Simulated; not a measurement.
**V2F: forces and stress**

Structure: V2F in a generated model structure, space group P-3m1, 3 atoms, 12.54 Å³ an atom.

```
CELL_PARAMETERS angstrom
2.98497 0.00000 0.00000
-1.49249 2.58506 0.00000
0.00000 0.00000 4.87444
ATOMIC_POSITIONS crystal
F 0.00000 0.00000 0.00000
V 0.33333 0.66667 0.25000
V 0.66667 0.33333 0.75000
```

Calculated by all-electron LAPW (development build of 0.2): PBE, scalar-relativistic, point nuclei, basis target 0.25 meV an atom. Sampling: 7×7×4 Γ-centred k-points, Fermi–Dirac smearing of 0.05 eV. Collinear spin, started from 0, 1, -1 μB on the atoms as listed. The k mesh is on the coarse side. A lower state of the open shells, or another order of moments, may exist. The program notes that another magnetic order may lie lower. Atoms are numbered as listed.

(1) What forces and stress does this run give? Where do the moments end?

## Answers

(1) 
Forces (eV/Å): F1 (0.000, 0.000, 0.000); V2 (0.000, 0.000, 2.617); V3 (0.000, 0.000, -2.617).

Pressure 1.30 GPa; stress xx yy zz yz xz xy (GPa, compression positive): 4.79 4.79 -5.68 0.00 0.00 0.00.

Absolute spin moment 2.34 μB a cell, net 0.00; in the spheres V2 1.00, V3 -1.00.

Cost: the PBE single point behind this (3 atoms in its input) needed 6.8 min (wall time) on one thread (processor not recorded). Command: `dft run in.yaml --backend cpu --pin off --plain --threads 1 --events-out e.ndjson --runs-dir o`. The host was shared with other jobs, which can slow a run.
